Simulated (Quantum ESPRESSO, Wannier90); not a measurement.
# Tight-binding from DFT: MoSe2 monolayer

```
begin unit_cell_cart
ang
    3.3260399420    0.0000000000    0.0000000000
   -1.6630199710    2.8804350838    0.0000000000
    0.0000000000    0.0000000000   17.3060629940
end unit_cell_cart
begin atoms_frac
Mo   0.0000000000  0.0000000000  0.0000000000
Se  -0.3333333333  0.3333333333 -0.0955174783
Se  -0.3333333333  0.3333333333  0.0955174783
end atoms_frac
```

Structure: Materials Project mp-1018807, symmetrised, not relaxed again. Method: PBEsol plane waves in Quantum ESPRESSO 7.5 (PseudoDojo norm-conserving files, 69 Ry, spinors with spin-orbit coupling), Bloch states on a 6×6×1 mesh through Γ, Wannier90 4.0.1. Density: 12×12×1 mesh, cold smearing 0.01 Ry. The layer is cut from the bulk entry, unrelaxed, and repeats every 17.3 Å along c.

A tight-binding model is made by disentanglement and projection with no localisation steps (num_iter = 0), so the 22 orbitals stay atom-like: hydrogen-like Mo: d; Se: p, axes along x, y, z; frozen window up to 4.16 eV relative to the valence-band maximum. It follows pw.x to 8.1 meV rms for states up to 2.3 eV relative to the valence-band maximum. Matrix elements depend on this choice of orbitals and windows.

The 30 largest hoppings ⟨m,0|H|n,R⟩ between different sites (one of each Hermitian pair; signs follow the real orbitals' lobes; the list may end inside a set of equal values):

```json
[
 {"m": "Se2 py↑", "n": "Mo1 dyz↑", "R": "0 1 0", "distance of the centres (Å)": "2.48", "t (eV)": "-1.415", "Im t (eV)": "0.000"},
 {"m": "Se2 py↓", "n": "Mo1 dyz↓", "R": "0 1 0", "distance of the centres (Å)": "2.48", "t (eV)": "-1.415", "Im t (eV)": "0.000"},
 {"m": "Se3 py↑", "n": "Mo1 dyz↑", "R": "0 1 0", "distance of the centres (Å)": "2.48", "t (eV)": "1.415", "Im t (eV)": "0.000"},
 {"m": "Se3 py↓", "n": "Mo1 dyz↓", "R": "0 1 0", "distance of the centres (Å)": "2.48", "t (eV)": "1.415", "Im t (eV)": "0.000"},
 {"m": "Se3 pz↑", "n": "Se2 pz↑", "R": "0 0 0", "distance of the centres (Å)": "3.49", "t (eV)": "1.119", "Im t (eV)": "0.000"},
 {"m": "Se3 pz↓", "n": "Se2 pz↓", "R": "0 0 0", "distance of the centres (Å)": "3.49", "t (eV)": "1.119", "Im t (eV)": "0.000"},
 {"m": "Se2 px↑", "n": "Se2 px↑", "R": "1 0 0", "distance of the centres (Å)": "3.33", "t (eV)": "0.980", "Im t (eV)": "-0.003"},
 {"m": "Se2 px↓", "n": "Se2 px↓", "R": "1 0 0", "distance of the centres (Å)": "3.33", "t (eV)": "0.980", "Im t (eV)": "0.003"},
 {"m": "Se3 px↑", "n": "Se3 px↑", "R": "1 0 0", "distance of the centres (Å)": "3.33", "t (eV)": "0.980", "Im t (eV)": "-0.003"},
 {"m": "Se3 px↓", "n": "Se3 px↓", "R": "1 0 0", "distance of the centres (Å)": "3.33", "t (eV)": "0.980", "Im t (eV)": "0.003"},
 {"m": "Se2 pz↑", "n": "Mo1 dyz↑", "R": "0 1 0", "distance of the centres (Å)": "2.58", "t (eV)": "-0.949", "Im t (eV)": "0.000"},
 {"m": "Se2 pz↓", "n": "Mo1 dyz↓", "R": "0 1 0", "distance of the centres (Å)": "2.58", "t (eV)": "-0.949", "Im t (eV)": "0.000"},
 {"m": "Se3 pz↑", "n": "Mo1 dyz↑", "R": "0 1 0", "distance of the centres (Å)": "2.58", "t (eV)": "-0.949", "Im t (eV)": "0.000"},
 {"m": "Se3 pz↓", "n": "Mo1 dyz↓", "R": "0 1 0", "distance of the centres (Å)": "2.58", "t (eV)": "-0.949", "Im t (eV)": "0.000"},
 {"m": "Se2 px↑", "n": "Mo1 dxz↑", "R": "0 0 0", "distance of the centres (Å)": "2.49", "t (eV)": "-0.934", "Im t (eV)": "0.003"},
 {"m": "Se2 px↓", "n": "Mo1 dxz↓", "R": "0 0 0", "distance of the centres (Å)": "2.49", "t (eV)": "-0.934", "Im t (eV)": "-0.003"},
 {"m": "Se3 px↑", "n": "Mo1 dxz↑", "R": "0 0 0", "distance of the centres (Å)": "2.49", "t (eV)": "0.934", "Im t (eV)": "-0.003"},
 {"m": "Se3 px↓", "n": "Mo1 dxz↓", "R": "0 0 0", "distance of the centres (Å)": "2.49", "t (eV)": "0.934", "Im t (eV)": "0.003"},
 {"m": "Mo1 dxz↑", "n": "Se2 px↑", "R": "1 0 0", "distance of the centres (Å)": "2.49", "t (eV)": "-0.934", "Im t (eV)": "0.003"},
 {"m": "Mo1 dxz↑", "n": "Se3 px↑", "R": "1 0 0", "distance of the centres (Å)": "2.49", "t (eV)": "0.934", "Im t (eV)": "-0.003"},
 {"m": "Mo1 dxz↓", "n": "Se2 px↓", "R": "1 0 0", "distance of the centres (Å)": "2.49", "t (eV)": "-0.934", "Im t (eV)": "-0.003"},
 {"m": "Mo1 dxz↓", "n": "Se3 px↓", "R": "1 0 0", "distance of the centres (Å)": "2.49", "t (eV)": "0.934", "Im t (eV)": "0.003"},
 {"m": "Se2 px↑", "n": "Mo1 dxy↑", "R": "0 1 0", "distance of the centres (Å)": "2.45", "t (eV)": "0.902", "Im t (eV)": "0.000"},
 {"m": "Se2 px↓", "n": "Mo1 dxy↓", "R": "0 1 0", "distance of the centres (Å)": "2.45", "t (eV)": "0.902", "Im t (eV)": "0.000"},
 {"m": "Se3 px↑", "n": "Mo1 dxy↑", "R": "0 1 0", "distance of the centres (Å)": "2.45", "t (eV)": "0.902", "Im t (eV)": "0.000"},
 {"m": "Se3 px↓", "n": "Mo1 dxy↓", "R": "0 1 0", "distance of the centres (Å)": "2.45", "t (eV)": "0.902", "Im t (eV)": "0.000"},
 {"m": "Se2 py↑", "n": "Mo1 dxz↑", "R": "0 0 0", "distance of the centres (Å)": "2.50", "t (eV)": "0.834", "Im t (eV)": "0.002"},
 {"m": "Se2 py↓", "n": "Mo1 dxz↓", "R": "0 0 0", "distance of the centres (Å)": "2.50", "t (eV)": "0.834", "Im t (eV)": "-0.002"},
 {"m": "Se3 py↑", "n": "Mo1 dxz↑", "R": "0 0 0", "distance of the centres (Å)": "2.50", "t (eV)": "-0.834", "Im t (eV)": "-0.002"},
 {"m": "Se3 py↓", "n": "Mo1 dxz↓", "R": "0 0 0", "distance of the centres (Å)": "2.50", "t (eV)": "-0.834", "Im t (eV)": "0.002"}
]
```
